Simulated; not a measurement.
How hard is it to compress?

A short materials screen. Bulk modulus and its pressure derivative give the pressure that a small compression needs; a soft, simple solid makes a sensitive pressure gauge, a stiff one a good anvil or seat.

The yardstick is fcc Au. Hydrostatic compression by 5 % of the volume (V₀/V = 1.0526), no change of phase.

**Data**

Methods, by column: B₀, B₀′: r²SCAN, Birch–Murnaghan fit of energy against volume; volume per atom: r²SCAN, relaxed cell.

Working rules: linear estimate = B₀ × compression; P = (B₀/B₀′)[(V₀/V)^B₀′ − 1]; modulus under load = B₀ + B₀′P; relative pressure = P/P_ref.

```
crystal               B₀ (GPa)  B₀′  V (Å³/atom)  linear estimate (GPa)  Murnaghan pressure (GPa)  modulus there (GPa)  pressure (relative)
--------------------  --------  ---  -----------  ---------------------  ------------------------  -------------------  -------------------
TiGeSb (P4/nmm, tP6)       107  4.5        18.81                    5.4                     6.169                  135                 0.67
ZrVSi (P4/nmm, tP6)        162  3.9        16.31                    8.1                     9.193                  198                 1.00
ZrGeS (P4/nmm, tP6)        127  4.4        17.81                    6.4                     7.303                  159                 0.80
BaHI (P4/nmm, tP6)        23.2  7.9        29.28                    1.2                     1.466                 34.8                0.160
ZnSnN2 (Pna2₁)             151  4.5        13.47                    7.6                     8.706                  190                 0.95
fcc Au, reference          153  5.9        17.53                    7.7                     9.159                  207                 1.00
```

Runs started from generated or typed cells of the structure named: fcc Au. Not checked to be the ambient phase: TiGeSb (P4/nmm, tP6); ZrVSi (P4/nmm, tP6); ZrGeS (P4/nmm, tP6); BaHI (P4/nmm, tP6). Run without spin polarisation: ZrVSi (P4/nmm, tP6). Spin–orbit coupling is left out unless named.

**Worked example**

Worked for BaHI (P4/nmm, tP6):

- linear estimate: 23.2 × 5/100 = 1.2 GPa
- P = (23.2/7.9) × (1.0526^7.9 − 1) = 1.466 GPa
- modulus there: 23.2 + 7.9 × 1.466 = 34.8 GPa
- relative pressure: 1.466/9.159 = 0.160

For fcc Au, step by step:

linear estimate: 153 × 5/100 = 7.7 GPa; P = (153/5.9) × (1.0526^5.9 − 1) = 9.159 GPa; modulus there: 153 + 5.9 × 9.159 = 207 GPa.

**Result**

By relative pressure (highest first): ZrVSi (P4/nmm, tP6) (1.00 ± 0.051) ≈ fcc Au (1.00 ± 0.051) ≈ ZnSnN2 (0.95 ± 0.049), ZrGeS (P4/nmm, tP6) (0.80 ± 0.041), TiGeSb (P4/nmm, tP6) (0.67 ± 0.034), BaHI (P4/nmm, tP6) (0.160 ± 0.0082). The ± follows from allowances picked for this note (B₀ 5 %, B₀′ 0.4), carried to first order and added in quadrature, each row's own inputs moving alone; ≈ joins neighbours closer than their two ± added in quadrature.

B₀ falls with volume per atom in these rows (rank correlation −0.83 over 6 rows). The usual reason: a modulus is an energy per volume, so compact lattices are stiff.

**Caveats**

B₀′ is the least certain number of such a fit, often by half a unit. Where several phases of a formula are at hand, those over 0.1 eV/atom above the lowest were not drawn (by r²SCAN where it compared them, else by the largest value; a layered or molecular lowest phase counts only with a dispersion term); other phases could lie lower still. The rows are a sample and no shortlist: familiar crystals first, some related and some not, whatever their agreement with measurement; tables with many equal figures were not kept. BaHI is built of layers: at the largest volumes of its fit the cell opens along c while a shrinks, and no dispersion term was used, so its B₀ and high B₀′ are rough. Limits of the draw: B₀′ of 2 to 8; no unfamiliar magnets, and cubic perovskites only if shown or known to be stable. As a rule kept out of such tables: 4f compounds, open-shell compounds run without a Hubbard term, cells found unstable in the tests at hand, cells close to a higher symmetry, and runs set to a pressure or over 12 % in volume from the crystal's fullest run.
